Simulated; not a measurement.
**Formation energy of RaBr2 (fluorite structure)**

The computed numbers are results of r²SCAN, scalar-relativistic (no spin polarisation) in a plane-wave PAW code at 600 eV, 6×6×6 k-mesh, Gaussian smearing of 0.05 eV. The datasets are the program's generated set soft_2.

The structure was built from a prototype; whether the compound forms in it isn't claimed.

The structure is cubic, space group Fm-3m (No. 225). The conventional cell has a = 7.909 Å, b = 7.909 Å, c = 7.909 Å, α = 90.00°, β = 90.00°, γ = 90.00°. Ra (site symmetry m-3m) is surrounded by 8 Br at 3.42 Å. Around Br (site symmetry -43m) lie 4 Ra at 3.42 Å. (Neighbours are counted to 15 % beyond the shortest distance.)

The elements were computed in their standard states with the same datasets, cutoff and functional (metals past bismuth relaxed, though not below 94.5 % of their measured volumes, the rest of the way estimated from pressure and bulk modulus). Absolute energies hang on the potentials; compare differences alone.

Energy of the relaxed cell (3 atoms, smearing extrapolated to zero): -20960.659 eV. Elements, in eV/atom: Ra -15367.428, Br -2792.859.

Q: What is the formation energy?

A: [-20960.659 − (1 × -15367.428 + 2 × -2792.859)] / 3 = -2.50 eV/atom, or -242 kJ per mole of atoms.

The value is for 0 K, without zero-point energy. Uncorrected semilocal values for oxides, chalcogenides and halides often miss by tenths of an eV an atom. A negative value shows stability against the elements alone, not against other compounds or structures.

Bader charges against formal ones: Ra +1.63 (+2), Br −0.81 (−1). The cations give up 81 % of the formal charge; Bader charges stay under formal ones because the anions' density reaches into the cations' basins, though a share this high marks a strongly ionic bond.

Formal charges Ra²⁺, Br⁻ balance and leave closed shells on every ion, so a band insulator is expected, and the gap is 4.90 eV.

Kohn–Sham gaps of semilocal functionals lie under measured ones, often by a third or more. Spin–orbit coupling, which matters for such heavy elements, is left out.

Run times: 6 of the runs behind this (r2SCAN single point; inputs of 3 atoms) needed 12 to 47 s of wall time each (median 15 s), on 4 threads (processor not recorded). The program was a development build.
